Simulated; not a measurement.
Hf2CO2:
```
CELL_PARAMETERS angstrom
      3.27444     0.00000     0.00000
     -1.63722     2.83575     0.00000
      0.00000     0.00000    36.00000
ATOMIC_POSITIONS crystal
  O  0.33333 0.66667 0.43574
  Hf 0.66667 0.33333 0.46169
  C  0.00000 0.00000 0.50000
  Hf 0.33333 0.66667 0.53831
  O  0.66667 0.33333 0.56426
```
Free-standing layer in the xy plane with vacuum along z and no interaction between images.

In-plane strain on the PBE-relaxed layer, atoms relaxed; DFT-PBE with PAW potentials. Band edges on the k-mesh, from the upper vacuum level. Strained cells keep their symmetry and size, so buckling under compression is not allowed; words on stability below refer to the unstrained layer.

```json
[
 {"strain x / y (%)": "-4 / -4", "ΔE (meV/atom)": "70.3", "tension xx (N/m)": "-16.34", "tension yy (N/m)": "-16.34", "thickness (Å)": "4.80", "VBM (eV)": "-5.57", "CBM (eV)": "-4.98"},
 {"strain x / y (%)": "-2 / -2", "ΔE (meV/atom)": "16.9", "tension xx (N/m)": "-7.59", "tension yy (N/m)": "-7.59", "thickness (Å)": "4.71", "VBM (eV)": "-5.45", "CBM (eV)": "-4.64"},
 {"strain x / y (%)": "-1 / 0", "ΔE (meV/atom)": "1.6", "tension xx (N/m)": "-2.86", "tension yy (N/m)": "-0.74", "thickness (Å)": "4.65", "VBM (eV)": "-5.34", "CBM (eV)": "-4.44"},
 {"strain x / y (%)": "0 / 0", "ΔE (meV/atom)": "0.0", "tension xx (N/m)": "0.01", "tension yy (N/m)": "0.01", "thickness (Å)": "4.63", "VBM (eV)": "-5.34", "CBM (eV)": "-4.35"},
 {"strain x / y (%)": "1 / 0", "ΔE (meV/atom)": "___", "tension xx (N/m)": "___", "tension yy (N/m)": "___", "thickness (Å)": "___", "VBM (eV)": "___", "CBM (eV)": "___"},
 {"strain x / y (%)": "2 / 2", "ΔE (meV/atom)": "___", "tension xx (N/m)": "___", "tension yy (N/m)": "___", "thickness (Å)": "___", "VBM (eV)": "___", "CBM (eV)": "___"},
 {"strain x / y (%)": "4 / 4", "ΔE (meV/atom)": "61.1", "tension xx (N/m)": "12.19", "tension yy (N/m)": "12.19", "thickness (Å)": "4.47", "VBM (eV)": "-5.14", "CBM (eV)": "-3.89"}
]
```

Task: Complete the blanks.

Result: 
- 1 / 0, ΔE (meV/atom): 1.6
- 1 / 0, tension xx (N/m): 2.73
- 1 / 0, tension yy (N/m): 0.74
- 1 / 0, thickness (Å): 4.61
- 1 / 0, VBM (eV): -5.29
- 1 / 0, CBM (eV): -4.29
- 2 / 2, ΔE (meV/atom): 15.9
- 2 / 2, tension xx (N/m): 6.57
- 2 / 2, tension yy (N/m): 6.57
- 2 / 2, thickness (Å): 4.55
- 2 / 2, VBM (eV): -5.23
- 2 / 2, CBM (eV): -4.10

Space group P-3m1 (M2XT2 MXene (fcc sites)-type). The layer was typed in or built on a layer type; whether it exists free-standing was not checked. The PBE relaxation kept the symmetry of its start; whether a distortion lowers the energy is not shown. No spin polarisation was allowed. Spin–orbit coupling is left out wherever it is not named.

Potentials: the earlier of the program's two PAW sets.

Edges and masses are those of Kohn–Sham bands, whose gap is no quasiparticle gap.
